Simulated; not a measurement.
Forces come from PBE: a Langevin thermostat at fixed volume, 200 K, steps of 1 fs. Computed, non-magnetic; the trajectory is short and the cell small, so nothing here is a converged average. The structure comes from a prototype and may be hypothetical.

```yaml
crystal:
  lattice:
    - [9.4744138932, -1.0e-10, 0.0]
    - [-4.7372069465, 8.2050831175, 0.0]
    - [0.0, 0.0, 5.623553872]
  atoms:
    - { symbol: K, position: [0.1666666667, 0.3333333333, -0.0625024968] }
    - { symbol: K, position: [0.3333333333, 0.1666666667, 0.4374975032] }
    - { symbol: H, position: [0.1666666667, 0.3333333333, 0.4375024968] }
    - { symbol: H, position: [0.3333333333, 0.1666666667, 0.9375024968] }
    - { symbol: K, position: [0.1666666667, 0.8333333333, -0.0625024968] }
    - { symbol: K, position: [0.3333333333, 0.6666666667, 0.4374975032] }
    - { symbol: H, position: [0.1666666667, 0.8333333333, 0.4375024968] }
    - { symbol: H, position: [0.3333333333, 0.6666666667, 0.9375024968] }
    - { symbol: K, position: [0.6666666667, 0.3333333333, -0.0625024968] }
    - { symbol: K, position: [0.8333333333, 0.1666666667, 0.4374975032] }
    - { symbol: H, position: [0.6666666667, 0.3333333333, 0.4375024968] }
    - { symbol: H, position: [0.8333333333, 0.1666666667, 0.9375024968] }
    - { symbol: K, position: [0.6666666667, 0.8333333333, -0.0625024968] }
    - { symbol: K, position: [0.8333333333, 0.6666666667, 0.4374975032] }
    - { symbol: H, position: [0.6666666667, 0.8333333333, 0.4375024968] }
    - { symbol: H, position: [0.8333333333, 0.6666666667, 0.9375024968] }
kpoints:
  mp_grid: { grid: [3, 3, 2] }
hamiltonian:
  xc: pbe
scf:
  occupations: { method: fermi_dirac, width: 0.02 }
md:
  ensemble: nvt_langevin
  temperature: 200
  timestep: 1.0
  n_steps: 40
  initial_velocities: maxwell_boltzmann
  seed: 2547
```

Run as `dft run input.yaml --threads 4 --pin off --max-ram 3686MiB --backend cpu --events-out ev --progress --plain --runs-dir out`. Wall time 3.8 min on 4 threads of Arm Neoverse N1 (shared host), load about 0.9 per core; peak host memory 1 GiB.

Question: How do temperature and energy develop?

Answer: The temperature starts at 188 K, is lowest at step 17 (118 K, 17 fs) and ends at 165 K. The atoms start on their lattice sites with kinetic energy alone, so much of it first passes into potential energy. By the last step the atoms have moved 0.15 Å in the root mean square, the drift of the whole cell taken out, 0.28 Å at most.
```csv
step,t (fs),T (K),free energy F from step 0 (meV/atom),kinetic energy (meV/atom),largest force (eV/Å)
0,0,188,0.0,24.2,0.00
1,1,188,0.1,24.3,0.04
2,2,189,0.6,24.5,0.08
3,3,179,1.3,23.1,0.12
4,4,179,2.3,23.1,0.17
5,5,177,3.5,22.9,0.21
6,6,181,5.0,23.4,0.26
7,7,162,6.6,20.9,0.31
8,8,150,8.1,19.5,0.34
9,9,141,9.6,18.2,0.38
10,10,139,10.9,18.0,0.40
11,11,141,11.8,18.2,0.41
12,12,128,12.4,16.5,0.41
13,13,130,12.6,16.8,0.40
14,14,130,12.6,16.9,0.40
15,15,137,12.3,17.7,0.39
16,16,125,11.9,16.2,0.38
17,17,118,11.3,15.2,0.36
18,18,140,10.6,18.2,0.32
19,19,150,9.7,19.4,0.29
20,20,160,8.8,20.7,0.25
21,21,161,8.0,20.8,0.22
22,22,172,7.4,22.2,0.20
23,23,176,6.9,22.8,0.20
24,24,165,6.7,21.3,0.21
25,25,173,6.7,22.3,0.23
26,26,163,6.9,21.1,0.24
27,27,156,7.2,20.2,0.25
28,28,142,7.7,18.4,0.27
29,29,148,8.3,19.1,0.28
30,30,154,8.9,19.9,0.28
31,31,151,9.6,19.5,0.29
32,32,140,10.3,18.1,0.29
33,33,143,11.0,18.5,0.29
34,34,141,11.6,18.3,0.29
35,35,141,12.2,18.2,0.28
36,36,158,12.6,20.4,0.29
37,37,171,13.1,22.2,0.30
38,38,167,13.6,21.5,0.31
39,39,173,14.1,22.4,0.31
40,40,165,14.5,21.4,0.32
```

Positions (Å) and forces (eV/Å) at step 40:
```
K    0.008   2.713  -0.451     0.031   0.068   0.170
K    2.319   1.389   2.480     0.060   0.131  -0.025
H   -0.046   2.785   2.480     0.030  -0.104  -0.074
H    2.369   1.451   5.203    -0.053  -0.101   0.121
K   -2.416   6.956  -0.230     0.173  -0.077  -0.214
K   -0.040   5.432   2.332     0.130   0.057   0.153
H   -2.188   7.013   2.450    -0.212  -0.184   0.055
H    0.224   5.304   5.235    -0.174   0.191  -0.030
K    4.770   2.649  -0.299    -0.050   0.085   0.055
K    7.259   1.317   2.559    -0.268   0.085  -0.145
H    4.652   2.599   2.634     0.161   0.156  -0.150
H    7.105   1.380   5.358     0.081   0.007  -0.047
K    2.362   6.952  -0.395    -0.044  -0.221   0.039
K    4.664   5.454   2.514     0.053  -0.071  -0.024
H    2.314   6.874   2.343     0.123  -0.026   0.121
H    4.811   5.518   5.314    -0.042   0.002  -0.004
```
